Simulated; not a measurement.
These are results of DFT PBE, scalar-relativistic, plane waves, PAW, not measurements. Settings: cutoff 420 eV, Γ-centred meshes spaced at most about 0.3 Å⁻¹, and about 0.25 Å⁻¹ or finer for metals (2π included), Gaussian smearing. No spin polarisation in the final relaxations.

Each of these unrelaxed guesses is relaxed in cell and atoms within its symmetry. A guess keeps its type if space group and coordination stay and the shape of the cell changes little (axis ratios within about 15 %, angles within 6°); the volume may change.

1. BaAl2B4

```
Ba Al B
1.0
     2.21011    1.27601    7.12384
    -2.21011    1.27601    7.12384
     0.00000   -2.55202    7.12384
Ba Al B
1 2 4
Direct
  0.00000 0.00000 0.00000
  0.91056 0.91056 0.91056
  0.08944 0.08944 0.08944
  0.20773 0.20773 0.20773
  0.79227 0.79227 0.79227
  0.38868 0.38868 0.38868
  0.61132 0.61132 0.61132
```

2. Os

```
Os
1.0
     0.00000    2.86845    2.86845
     2.86845    0.00000    2.86845
     2.86845    2.86845    0.00000
Os
3
Direct
  0.75000 0.75000 0.75000
  0.25000 0.25000 0.25000
  0.50000 0.50000 0.50000
```

3. SiBI

```
Si B I
1.0
     4.98242   -2.93349    0.00000
     4.98242    2.93349    0.00000
    -3.20270    0.00000    4.83025
Si B I
2 2 2
Direct
  0.50000 0.00000 0.00000
  0.00000 0.50000 0.00000
  0.00000 0.00000 0.00000
  0.00000 0.00000 0.50000
  0.40630 0.40630 0.67299
  0.59370 0.59370 0.32701
```

Q: Which keep their type?

A: Guess 2 keeps its type. Symmetry leaves only the cell edge free in guess 2, so these can't change.

| guess | kept | start group | end group | V start (Å³/atom) | V end | b/a and c/a, end over start | nearest neighbours start | nearest neighbours end |
| --- | --- | --- | --- | --- | --- | --- | --- | --- |
| 1 | no | R-3m | R-3m | 17.2 | 12.5 | 1.00, 2.02 | Al 1, B 4/9, Ba 2 | Al 6, B 3, Ba 18 |
| 2 | yes | Fm-3m | Fm-3m | 15.7 | 17.1 | 1.00, 1.00 | Os 4/8 | Os 4/8 |
| 3 | no | C2/m | C2/m | 23.5 | 22.7 | 1.20, 2.29 | B 6, I 13, Si 8 | B 4/6, I 5, Si 2 |

Neighbours count within 15 % of an atom's shortest distance; end groups are read at 0.02 Å (0.05 Å in metals).

These runs have no spin–orbit coupling, which can matter for I and Os. Cells relaxed within their symmetry can be saddle points.

In counts of neighbours, a slash parts the counts of unlike sites.

Cost: 3 of the runs behind this (PBE cell relaxation; inputs of 3 to 7 atoms) took 53 s to 7.1 min of wall time each, on one thread of Arm Neoverse N1. Launch command: `dft run input.yaml --threads 1 --pin off --max-ram 2560MiB --backend cpu --events-out ev --progress --plain --runs-dir out`. The hosts were shared with other jobs. The program was a development build.
